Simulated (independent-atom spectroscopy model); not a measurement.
## X-ray reflectivity of NbN / Pt / SiC

Calculated: specular X-ray reflectivity by Parratt recursion with Névot-Croce roughness and Henke factors; no beam divergence or background; θ is the grazing angle of incidence, not 2θ. Photon energy 8047.8 eV; layers from the top.

```csv
layer,density (g/cm³),thickness (nm),roughness of its top (nm)
NbN,7.25,3.14,0.42
Pt,19.8,6.47,0.45
SiC,3.21,substrate,0.13
```

```tsv
θ (°)	log₁₀ R
0.1	-0.01
0.15	-0.02
0.2	-0.03
0.25	-0.04
0.3	-0.05
0.35	-0.07
0.4	-0.10
0.45	-0.15
0.5	-0.23
0.55	-0.36
0.6	-0.58
0.65	-0.91
0.7	-1.33
0.75	-1.79
0.8	-2.14
0.85	-2.36
0.9	-2.63
0.95	-2.90
1	-2.78
1.05	-2.48
1.1	-2.28
1.15	-2.19
1.2	-2.18
1.25	-2.26
1.3	-2.43
1.35	-2.71
1.4	-3.18
1.45	-4.21
1.5	-4.19
1.55	-3.37
1.6	-3.07
1.65	-2.95
1.7	-2.94
1.75	-3.01
1.8	-3.15
1.85	-3.36
1.9	-3.62
1.95	-3.86
2	-3.95
2.05	-3.92
2.1	-3.88
2.15	-3.89
2.2	-3.95
2.25	-4.03
2.3	-4.08
2.35	-4.05
2.4	-3.98
2.45	-3.91
2.5	-3.89
2.55	-3.91
```

The reflectivity stays below one half from 0.55° on. Away from its ends the grid shows 4 minima deeper than 0.02 in log₁₀ R, and log₁₀ R is -3.9 at 2.55°.
